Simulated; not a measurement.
Values for one crystal, relaxed and computed with HSE06 in a plane-wave PAW code; other levels are named.

- Volume per atom = 11.38 Å³
- Band gap = 3.00 eV (direct)
- Bulk modulus (Birch–Murnaghan fit) = 198 GPa
- Conduction-band minimum = at Γ
- Valence-band maximum = at Γ
- Pressure derivative B′ = 4.2

Task: Which compound is it?
A) YN, zinc blende
B) Cu3N, Pm-3m (N on 1a, Cu on 3d)
C) CuI, zinc blende
D) GaN, zinc blende

Result: D, GaN, zinc blende

Space group F-43m (zinc blende). The cell was relaxed with HSE06 under the symmetry of its start. The hybrid was solved on a coarse mesh, the path and, where they were found, the r²SCAN edge points; its band edges are the extreme levels among these. Scalar-relativistic: spin–orbit coupling is off unless named, which matters more the heavier the elements.

Potentials: the later of the program's two PAW sets.
